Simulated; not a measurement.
Starting cell, hypothetical TaGe$_{2}$ (fluorite):

```yaml
crystal:
  lattice:
    - [0.00000, 3.13693, 3.13693]
    - [3.13693, 0.00000, 3.13693]
    - [3.13693, 3.13693, 0.00000]
  atoms:
    - { symbol: Ta, position: [0.00000, 0.00000, 0.00000] }
    - { symbol: Ge, position: [0.25000, 0.25000, 0.25000] }
    - { symbol: Ge, position: [0.75000, 0.75000, 0.75000] }
```

A phonon eigenvector at Γ is frozen into this cell: atom i moves by Q times the vector below, so Q is the largest atomic displacement, in Å. The cell is held. It is one choice among 3 degenerate patterns.

```csv
atom,x,y,z
Ge2,0.000,0.000,-1.000
Ge3,0.000,0.000,1.000
```

Atoms not listed stay in place.

Level of theory: PBE (plane waves to 420 eV, PAW, scalar-relativistic). k mesh 13×13×13 (Γ-centred), Fermi-Dirac smearing 0.05 eV. Stress and pressure are positive under compression. With partly filled bands, energies and forces of such displacements shift with the k mesh and the smearing. Spin-orbit coupling is left out, though Ta is heavy. TaGe2 is run without spin polarisation. TaGe2 was placed on the fluorite prototype; in this space group it isn't among the measured cells at hand, so it is a hypothetical phase, unless it forms under other conditions. TaGe2 was relaxed with its symmetry unable to fall.

```tsv
Q (Å)	−dE/dQ from forces (eV/Å)	P (GPa)
-0.280	3.999	?
-0.233	3.120	3.1
-0.187	?	2.0
-0.140	1.695	1.1
-0.093	1.103	0.5
-0.047	0.519	0.1
0.000	0.000	0.0
0.047	-0.519	0.1
0.093	-1.103	0.5
0.140	-1.695	1.1
0.187	?	2.0
0.233	-3.120	3.1
0.280	-3.999	?
```

Q: What belongs in the gaps?

A: 
- -0.280, P (GPa): 4.6
- -0.187, −dE/dQ from forces (eV/Å): 2.355
- 0.187, −dE/dQ from forces (eV/Å): -2.355
- 0.280, P (GPa): 4.6

(A displaced cell: forces are minus the slopes of the energy, force constants its curvatures, and phonons follow from these.)
